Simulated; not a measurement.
**AcTe: competing structure types**

Computed with an electronic-structure code (plane waves, PAW, 600 eV cutoff): PBEsol, scalar-relativistic, spin polarisation where moments were expected, Gaussian smearing of 0.05 eV.

7 relaxed cells of AcTe are compared, each from another structure type and at zero pressure. Energies are at 0 K and, with meshes that differ between cells, good to about 5 meV/atom.

Q: Which of these relaxed cells, the lowest five of the 7, lies lowest?
A. Space group P-6m2. Conventional cell: a = 4.382 Å, b = 4.382 Å, c = 4.356 Å, α = 90.00°, β = 90.00°, γ = 120.00°. Ac (atom 1) has 6 Te at 3.34 Å as nearest neighbours. Te (atom 2) has 6 Ac at 3.34 Å as nearest neighbours.
B. Space group P6_3/mmc. The conventional cell has a = 4.416 Å, b = 4.416 Å, c = 8.638 Å, α = 90.00°, β = 90.00°, γ = 120.00°. Ac (atom 1) has 6 Te at 3.34 Å as nearest neighbours. Around Te (atom 3) lie 6 Ac at 3.34 Å.
C. Space group Fm-3m. The conventional cell has a = 6.601 Å, b = 6.601 Å, c = 6.601 Å, α = 90.00°, β = 90.00°, γ = 90.00°. Ac (atom 1) has 6 Te at 3.30 Å as nearest neighbours. Te (atom 2) is surrounded by 6 Ac at 3.30 Å.
D. Space group P6_3/mmc. Conventional cell: a = 4.539 Å, b = 4.539 Å, c = 8.087 Å, α = 90.00°, β = 90.00°, γ = 120.00°. Around Ac (atom 1) lie 6 Te at 3.31 Å. Around Te (atom 3) lie 6 Ac at 3.31 Å.
E. Space group Pm-3m. The conventional cell has a = 4.000 Å, b = 4.000 Å, c = 4.000 Å, α = 90.00°, β = 90.00°, γ = 90.00°. Ac (atom 1) is surrounded by 8 Te at 3.46 Å. Te (atom 2) is surrounded by 8 Ac at 3.46 Å.

A: C. It is the rocksalt start (final group Fm-3m); the next lies 30 meV/atom higher.

| start | final group | ΔE (meV/atom) | V (Å³/atom) | gap (eV) | B0 (GPa) | unlike neighbours of Ac | their mean distance (Å) |
| --- | --- | --- | --- | --- | --- | --- | --- |
| rocksalt | Fm-3m | 0 | 35.95 | metal | 59 | 6 | 3.30 |
| antiNiAs | P6_3/mmc | 30 | 36.07 | metal | 54 | 6 | 3.31 |
| CsCl-type | Pm-3m | 62 | 31.99 | metal | 59 | 8 | 3.46 |
| NiAs-type | P6_3/mmc | 89 | 36.47 | metal | 52 | 6 | 3.34 |
| WC-type | P-6m2 | 103 | 36.23 | metal | 51 | 6 | 3.34 |
| wurtzite | P6_3mc | 618 | 44.60 | metal | – | 4 | 3.24 |
| zincblende | F-43m | 621 | 50.07 | metal | 35 | 4 | 3.19 |

Unlike neighbours are counted within 20 % of the shortest unlike distance from the first Ac site.

The lowest is the rocksalt start (final group Fm-3m), 30 meV/atom under the antiNiAs start (final group P6_3/mmc); for scale, kT at 300 K is 26 meV. The bonds lengthen as the coordination of Ac rises (3.21 Å with 4 neighbours, a mean of 2 cells, 3.32 Å with 6 neighbours, a mean of 4 cells, 3.46 Å with 8 neighbours), since the same electrons are shared among more bonds, and yet the volume falls (47.3, 36.2, 32.0 Å³/atom), because higher coordination packs the atoms more densely.

Most of these cells are trial structures from prototypes, so the list needn't hold the true ground state. Spin–orbit coupling is left out, which matters for the heaviest elements here. The PAW datasets were made for PBE.

All runs used the PAW datasets of the set soft_2.

Wall times with 2 to 4 atoms in the input, where recorded: PBEsol single point (19 runs), 1.7 to 71 s each; PBEsol fixed-volume relaxation (11 runs), 14 to 25 s each. They ran on 4 threads of Arm Neoverse V1 (where recorded). Each time covers all that its run computed. Some hosts were shared, so the times are rough. The program was a development build.
